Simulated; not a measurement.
CsLiWO₄ in space group I-4 (No. 82; Cs on 2a, Li on 2c, W on 2b, O on 8g) at seven volumes, HSE06 (plane waves, PAW), shape and atoms relaxed at each. One row is withheld.

```json
[
 {"V (Å³/atom)": "19.086", "P (GPa)": "2.71", "gap on the k-mesh (eV)": "6.53"},
 {"V (Å³/atom)": "19.715", "P (GPa)": "1.65", "gap on the k-mesh (eV)": "6.42"},
 {"V (Å³/atom)": "20.344", "P (GPa)": "0.76", "gap on the k-mesh (eV)": "6.32"},
 {"V (Å³/atom)": "20.974", "P (GPa)": "-0.01", "gap on the k-mesh (eV)": "6.21"},
 {"V (Å³/atom)": "21.603", "P (GPa)": "-0.64", "gap on the k-mesh (eV)": "6.11"},
 {"V (Å³/atom)": "22.232", "P (GPa)": "-1.20", "gap on the k-mesh (eV)": "6.01"},
 {"V (Å³/atom)": "22.861", "P (GPa)": "?", "gap on the k-mesh (eV)": "?"}
]
```

### Question
Fit the shown pressures and predict the withheld one.

### Answer
Third-order Birch–Murnaghan: P = (3/2)B₀(x^(7/2) − x^(5/2))[1 + (3/4)(B′ − 4)(x − 1)] with x = (V₀/V)^(2/3). Least squares on the six rows gives V₀ = 20.971 Å³/atom, B₀ = 23.32 GPa, B′ = 4.44. At V = 22.861, x = 0.9441 and P = -1.66 GPa. The run itself gave -1.63 GPa.

### Question
Do the same for the gap.

### Answer
A parabola in y = ln(V/V₀) gives E_g = 6.21 + (-3.4)y + (-1)y² eV; at y = 0.0863 that is 5.91 eV. The run gave 5.91 eV.

The first step of the workflow began from a Materials Project structure, measured or hypothetical; the Crystallography Open Database copy checked does not list it. Whether it is the stable phase at ambient conditions was not checked. The cell was relaxed with HSE06 under the symmetry of its start; whether a distortion lowers the energy is not shown. No spin polarisation was allowed. Spin–orbit coupling is left out wherever it is not named.

Potentials: the later of the program's two PAW sets.
